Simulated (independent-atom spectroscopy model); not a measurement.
**SrAg₂: calculated X-ray and electron spectroscopy data**

Density 6.566 g/cm³ (from a cell in the Crystallography Open Database); formula mass 303 g/mol; mass fractions Sr 28.9 %, Ag 71.1 %.

**Photoelectron survey.** Simulated survey. Each area is atoms × Dirac-Hartree-Slater cross section × dipole angular factor (unpolarised light) × TPP-2M mean free path, with flat transmission and tabulated elemental binding energies, so there are no chemical shifts. The TPP-2M gap parameter is set to 0, which shortens the paths if the solid is an insulator. At this photon energy non-dipole terms are ignored and TPP-2M is extrapolated. Listed are full shells bound by more than 14 eV, with kinetic energy above 150 eV and area above 1 % of the strongest (a doublet is listed only if both partners pass the cuts on binding and kinetic energy, and then whole if its stronger partner passes 1 %); Auger lines and the 2s levels of N, O and F are left out, and shallow levels are bands in real solids.

Conditions: photon energy 5414.7 eV, 90° between source and analyser.

```tsv
binding energy (eV)	assignment	relative intensity
58.3	Ag 4p3/2	4.9
63.7	Ag 4p1/2	2.7
97.0	Ag 4s	4.1
270.0	Sr 3p3/2	5.6
280.3	Sr 3p1/2	3.1
358.7	Sr 3s	5.5
368.3	Ag 3d5/2	8.5
374.0	Ag 3d3/2	6.1
573.0	Ag 3p3/2	28.2
603.8	Ag 3p1/2	15.4
719.0	Ag 3s	19.1
1940.0	Sr 2p3/2	30.4
2007.0	Sr 2p1/2	16.4
2216.0	Sr 2s	21.7
3351.0	Ag 2p3/2	100.0
3524.0	Ag 2p1/2	51.5
3806.0	Ag 2s	38.7
```

**Core-loss edges.** Simulated for a thin specimen: atoms × partial cross section (first Born approximation, Dirac-Hartree-Slater continuum), single scattering, no white lines or giant resonances. Listed are K, p, d and f edges from 35 to 3200 eV; where a pair is split by more than 0.35 of the window only the lower edge is given, and overlap of windows is ignored.

Conditions: 100 keV beam, collection semi-angle 10 mrad, window 50 eV.

```tsv
edge (eV)	assignment	relative intensity	cross section (b)
58	Ag N2,3	100.0	46200
134	Sr M4,5	30.1	27800
270	Sr M2,3	3.4	3160
368	Ag M4,5	7.9	3660
573	Ag M3	1.1	531
1940	Sr L3	0.040	36.5
```

**Electron-excited X-ray lines.** Line intensities are computed for a thin foil, without absorption or detector efficiency. Only a fixed set of main lines is modelled (Kα, Kβ; from Sc Lℓ, Lη, Lα, Lβ1-4,6,15, Lγ1-3; from Gd Mα and Mβ, which are rough), and Siegbahn partners within 80 eV are merged at their weighted mean. Lines under 0.5 % are left out.

Conditions: 100 keV beam, spectrum up to 20 keV.

```csv
energy (keV),assignment,relative intensity
1.582,Sr Lℓ,2.1
1.649,Sr Lη,0.78
1.806,"Sr Lα1,2",52.6
1.872,Sr Lβ1,22.6
1.943,"Sr Lβ3,4",3.1
2.634,Ag Lℓ,3.7
2.806,Ag Lη,1.1
2.984,"Ag Lα1,2",100.0
3.151,Ag Lβ1,37.9
3.223,"Ag Lβ3,4",9.3
3.256,Ag Lβ6,0.71
3.348,"Ag Lβ2,15",9.1
3.520,Ag Lγ1,3.5
3.747,"Ag Lγ2,3",1.7
14.142,"Sr Kα1,2",24.8
15.832,"Sr Kβ1,3",3.9
16.085,Sr Kβ2,0.50
```

**Photon attenuation.** Computed as the mass-weighted sum of elemental attenuation coefficients from the Elam tables.

```csv
hν (keV),μ/ρ (cm²/g),half-value layer (mm),photo (%),coherent (%),incoherent (%)
17.48,44.80,0.0236,96.9,2.9,0.2
30,32.32,0.0327,97.8,1.9,0.3
40,15.06,0.0701,96.6,2.6,0.8
45.2,10.84,0.0974,95.9,3.0,1.1
50,8.250,0.128,95.2,3.4,1.4
100,1.287,0.820,84.4,6.6,9.1
111,0.9868,1.07,81.2,7.1,11.6
300,0.1470,7.18,30.9,7.6,61.5
661.7,0.07494,14.1,7.8,3.2,89.0
```
